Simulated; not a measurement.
Unnamed-code input:

Unnamed-code input:
```yaml
crystal:
  lattice:
    - [3.8873208888, 0.0, 0.0]
    - [0.0, 3.8873208888, 0.0]
    - [0.0, 0.0, 5.4851992135]
  atoms:
    - { symbol: Si, position: [0.5, 0.0, 0.7549173867] }
    - { symbol: Si, position: [0.0, 0.0, 0.0] }
    - { symbol: Si, position: [0.0, 0.5, 0.2450826133] }
    - { symbol: Ge, position: [0.5, 0.5, 0.5] }
kpoints:
  mp_grid: { grid: [7, 7, 5] }
hamiltonian:
  xc: r2scan
  pseudopotentials: { kind: paw }
scf:
  occupations: { method: gaussian, width: 0.01 }
relax:
  f_tol: 0.002
  max_steps: 60
  cell: { stress_tol: 0.008 }
output: { eigenvalues: true }
```

Output (shortened):

```
Relaxation: its limit of steps is 60 (relax.max_steps)
Pseudopotentials: kind: paw
Pseudopotential: Si, paw, valence charge 4
Pseudopotential: Ge, paw, valence charge 14
Functional definition: r2SCAN
Crystal: 4 atoms, lattice volume = 82.888 Å³
Basis set: ecut = 500 eV, 2101 PW (Γ), exchange–correlation on 120×120×180 points (64 copies of the dense FFT grid, shifted against one another)
Bands: 17, of which v1, the nominal top of the filled ones, is band 13 counted from 1 (12 counted from 0)
Symmetry: 8 space group operations
Space group: P-4m2 (ITA 115), of the structure as read, at distance tolerance 4.4e-5 Å
k-points: 30 of 245 (time reversal used)
PAW frozen core: Si, regenerated for the run's functional
PAW frozen core: Ge, regenerated for the run's functional
Initial wavefunctions: pseudopotential atomic-orbital guess
Eigensolver: davidson
Functional: x = r2scan, c = r2scan; τ floored in thin density (d = 2e-4 eV/Å³)
all-band conjugate gradients solve this SCF's bands
SCF 1 converged in 7 iterations: F = -6220.069176 eV  dr2 = 2.09e-9
relax step   1: F+E_penalty+E_count = -6220.06917647 eV  Δ(F+E_penalty+E_count) = +0.000e0 eV  max|allowed force component| = 4.198e-3 eV/Å  Δτ_max = 0.0000 Å  P = +0.003 GPa  Ω = 82.888 Å³  (7 SCF iters, dr2 threshold 1.00e-7 eV, accepted)
density extrapolation: transplant  |δρ|_rms = 4.281e-2 e/Å³  SAD shift = 1.151e-3 e/Å³
Crystal: 4 atoms, lattice volume = 82.890 Å³
Initial density: handed on by an earlier stage of this run
Initial wavefunctions: those handed on with the density
SCF 2 converged in 4 iterations: F = -6220.069187 eV  dr2 = 3.11e-9
relax step   2: F+E_penalty+E_count = -6220.06918729 eV  Δ(F+E_penalty+E_count) = -1.083e-5 eV  max|allowed force component| = 2.499e-4 eV/Å  Δτ_max = 0.0003 Å  P = +0.001 GPa  Ω = 82.890 Å³  energy of the carried Pulay correction = -2.415e-7 eV  (4 SCF …
density extrapolation: transplant  |δρ|_rms = 4.281e-2 e/Å³  SAD shift = 4.196e-4 e/Å³
Crystal: 4 atoms, lattice volume = 82.891 Å³
SCF 3 converged in 4 iterations: F = -6220.069192 eV  dr2 = 3.16e-10
relax step   3: F+E_penalty+E_count = -6220.06919223 eV  Δ(F+E_penalty+E_count) = -4.939e-6 eV  max|allowed force component| = 1.294e-4 eV/Å  Δτ_max = 0.0000 Å  P = +0.000 GPa  Ω = 82.891 Å³  energy of the carried Pulay correction = -3.001e-7 eV  (4 SCF …
Crystal: 4 atoms, lattice volume = 82.891 Å³
Initial wavefunctions: pseudopotential atomic-orbital guess (no wavefunctions were taken with the density)
SCF 4 converged in 5 iterations: F = -6220.069196 eV  dr2 = 7.08e-13
relax step   4: F+E_penalty+E_count = -6220.06919574 eV  Δ(F+E_penalty+E_count) = -3.512e-6 eV  max|allowed force component| = 1.294e-4 eV/Å  Δτ_max = 0.0000 Å  P = +0.000 GPa  Ω = 82.891 Å³  stress off target by 4.57e-4 GPa  SCF on the basis re-selected at …
SCF converged after 5 iterations
Stability not checked: this state was not tested for a lower state beside it, because too few of the mixer's solves of this state at the end of the SCF gave a …
Free energy (F): -6220.069196 eV
Harris-Foulkes:  -6220.069196 eV  (|F-HF|=0.00e0)
Internal energy: -6220.069196 eV  (E = F + TS)
E sigma→0 (E₀):  -6220.069196 eV
Fermi energy:    7.084706 eV
--- Per-component energies (eV) ---
  E_band       = -159.525882
  E_kinetic    = 232.351740
  E_local      = -2974.267539  (includes V_loc(G=0)·N_el)
  E_nonlocal   = 495.276385
  E_hartree    = 1314.354132
  E_xc         = -223.725497
  E_vxc        = -217.289163  (∫ρ·V_xc dr)
  E_paw        = -3592.996189  (= ΣΔE_a)
  E_vpaw       = -333.954706  (= ΣTr[D̂ρ^β])
  E_aug_tail   = 0.000023  (compensation charges beyond the density's cutoff)
  E_vtau       = 9.649135  (kinetic-family band-sum trace: ∫τ·v_τ [+ j·A + Jᵃ·Aᵃ] dr)
  E_ewald      = -1469.747187
  E_core_change = -1.315065  (= ΣΔE_core)
  E_smearing   =  0.000000  (= −TS)
  E_closure    = 0.000000  (closes the sum)
  Σ components = -6220.069196   (vs F -6220.069196, Δ=0.00e0)
--- Forces (eV/Å), atoms counted from 1 ---
  atom   1  Si     0.00000000     0.00000000    -0.00012941
  atom   2  Si     0.00000000     0.00000000     0.00000000
  atom   3  Si     0.00000000     0.00000000     0.00012941
  atom   4  Ge     0.00000000     0.00000000     0.00000000
  max |Σ_I F_I| component: 5.55e-17 eV/Å
--- Stress (GPa, compression-positive) ---
        0.000450       0.000000       0.000000
        0.000000       0.000450       0.000000
        0.000000       0.000000       0.000457
  P = ⅓ Tr σ = 0.0005 GPa (0.005 kbar)
  The stress holds the Pulay correction. Without it, at fixed plane waves, as pw.x and ABINIT print it: P = -0.0189 GPa
  The stress includes an estimate of the error left by incomplete SCF convergence (largest component 0.0000 GPa).
--- Band table (eV; the first three rows and the last of 30) ---
  k-point 0: bands = ["-18.0623", "-18.0515", "-18.0515", "-18.0264", "-18.0208", "-5.9979", "-1.8907", "-1.4695", "3.6509", "3.6509", "6.7046", "6.7410", "6.7410", "7.5860", "7.7582", "9.4614", "9.4614"]
  k-point 1: bands = ["-18.0623", "-18.0515", "-18.0515", "-18.0264", "-18.0208", "-5.8201", "-3.1769", "0.0401", "3.8199", "3.8199", "5.6460", "6.1198", "6.1198", "7.4808", "8.2833", "9.1723", "10.3094"]
  k-point 2: bands = ["-18.0623", "-18.0516", "-18.0516", "-18.0263", "-18.0208", "-5.3035", "-4.3539", "1.8688", "3.8343", "4.3106", "4.3106", "5.1489", "5.1489", "7.7100", "8.3639", "9.5160", "10.8792"]
  k-point 29: bands = ["-18.0558", "-18.0557", "-18.0443", "-18.0263", "-18.0207", "-2.5930", "-2.0239", "-1.0228", "-0.6158", "2.3084", "2.5721", "3.2934", "3.5253", "9.4489", "10.4099", "10.7731", "11.6791"]
  band table: 17 of 17 bands, residual norms ≤ 1.0e-3 eV
--- Relaxed structure (3 steps of the walk, 3 accepted, 1 SCFs on fresh bases) ---
  F+E_penalty+E_count = -6220.06919574 eV   max|allowed force component| = 1.294e-4 eV/Å   (the final SCF, on the basis selected at the relaxed cell)
to start a new deck from the relaxed geometry:
  cell:  # Å, volume = 82.8908 Å³
    - [3.8861560896642353, 0.0, 0.0]
    - [0.0, 3.8861560896642353, 0.0]
    - [0.0, 0.0, 5.48865247734335]
  atoms:
    - { symbol: Si, position: [0.5, 0.0, 0.7548703927134861] }
    - { symbol: Si, position: [0.0, 0.0, 0.0] }
    - { symbol: Si, position: [0.0, 0.5, 0.24512960728651412] }
    - { symbol: Ge, position: [0.5, 0.5, 0.5000000000000001] }
```

Cost: very roughly 30 core-seconds on shared cores.

The start of the workflow was typed in or built on a structure type; neither database checked (COD, Materials Project) lists it. Whether it is the stable phase at ambient conditions was not checked. The cell was relaxed with r²SCAN under the symmetry of its start; whether a distortion lowers the energy is not shown. Spin–orbit coupling is left out wherever it is not named.

Potentials: the later of the program's two PAW sets.

The unnamed code is a plane-wave DFT program.
